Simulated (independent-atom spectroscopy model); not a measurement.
**X-ray reflectivity of InP / SrTiO₃ / GaN**

Calculated: specular X-ray reflectivity by Parratt recursion with Névot-Croce roughness and Henke factors; no beam divergence or background; θ is the grazing angle of incidence, not 2θ. Photon energy 8047.8 eV; layers from the top.

| layer | density (g/cm³) | thickness (nm) | roughness of its top (nm) |
| --- | --- | --- | --- |
| InP | 4.35 | 16.6 | 0.48 |
| SrTiO₃ | 5 | 38.6 | 0.3 |
| GaN | 6.15 | substrate | 0.61 |

```tsv
θ (°)	log₁₀ R
0.07	-0.02
0.09	-0.02
0.11	-0.03
0.13	-0.04
0.15	-0.05
0.17	-0.05
0.19	-0.06
0.21	-0.08
0.23	-0.10
0.25	-0.13
0.27	-0.18
0.29	-0.31
0.31	-1.15
0.33	-1.68
0.35	-1.03
0.37	-1.19
0.39	-1.17
0.41	-1.63
0.43	-1.62
0.45	-1.81
0.47	-2.34
0.49	-2.09
0.51	-2.15
0.53	-2.38
0.55	-2.14
0.57	-2.10
0.59	-2.34
0.61	-2.42
0.63	-2.34
0.65	-2.53
0.67	-2.92
0.69	-2.87
0.71	-2.84
0.73	-3.15
0.75	-3.13
0.77	-2.86
0.79	-2.90
0.81	-3.08
0.83	-3.01
0.85	-2.92
0.87	-3.08
0.89	-3.37
0.91	-3.37
0.93	-3.35
0.95	-3.63
0.97	-3.86
0.99	-3.57
1.01	-3.51
1.03	-3.67
1.05	-3.63
1.07	-3.46
1.09	-3.48
1.11	-3.70
1.13	-3.79
1.15	-3.72
1.17	-3.85
1.19	-4.22
1.21	-4.27
1.23	-4.08
1.25	-4.17
```

The reflectivity stays below one half from 0.29° on. Away from its ends the grid shows 12 minima deeper than 0.02 in log₁₀ R, and log₁₀ R is -4.2 at 1.25°. Above the critical angle this step would barely resolve the fastest fringes.
